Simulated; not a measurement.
According to PBE in a plane-wave PAW code, PbSe in the orthorhombic phase (Cmcm; Pb on 4c, Se on 4c) relaxes to a = 4.337 Å, b = 12.425 Å, c = 4.483 Å. Pb has 5 nearest neighbours from 2.84 Å (square pyramidal); Se has 5 nearest neighbours from 2.84 Å (square pyramidal). Against the elements it lies at -0.51 eV/atom, with no fitted shifts.

The Kohn–Sham gap is 0.85 eV (indirect). The electron mass is 0.12, 0.13, 0.21 mₑ (principal values). The hole mass is 0.12, 0.13, 3.1 mₑ (principal values).

The workflow started from a Materials Project entry (that database holds measured and hypothetical structures alike); the Crystallography Open Database copy checked does not list it. It is not the phase usual at ambient conditions (space group No. 225). Symmetry was held in the PBE relaxation; whether a distortion lowers the energy is not shown. A crystal of weakly bound layers computed without a dispersion correction: the cell and the soft elastic constants depend strongly on that. The references are the lowest solids computed at this level, not always the standard phases. Scalar-relativistic: spin–orbit coupling is off unless named, which matters more the heavier the elements.

Potentials: the later of the program's two PAW sets.
